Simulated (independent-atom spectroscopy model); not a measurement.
Angle-resolved photoemission from 0.46 nm NiO on MgO

Model calculation of the angle-resolved photoelectron peak ratio of a uniform film on a substrate, with effective attenuation lengths from TPP-2M inelastic mean free paths (nominal band gaps) corrected for elastic scattering by the single-scattering albedo, Dirac-Hartree-Slater cross sections, magic-angle geometry in the dipole approximation. Angles are from the surface normal. Film NiO (6.02 g/cm³) on MgO (3.58 g/cm³), photon energy 9251.7 eV, peaks Ni 1s (film) and Mg 1s (substrate).

Attenuation lengths: 1.46 nm for the film peak in the film, 9.75 nm for the substrate peak in the film and 12.8 nm in the substrate.

The ratio is R = R∞·[1 − exp(−d/(L_f cos θ))]/exp(−d/(L_s cos θ)), with L_f and L_s the first two lengths and R∞ = 2.314 the ratio of the bulk signals, which holds the third.

```
emission angle (°)  film/substrate ratio
                 0                 0.657
                10                 0.666
                20                 0.694
                30                 0.746
                40                 0.831
                45                 0.891
                50                 0.966
                55                  1.06
```
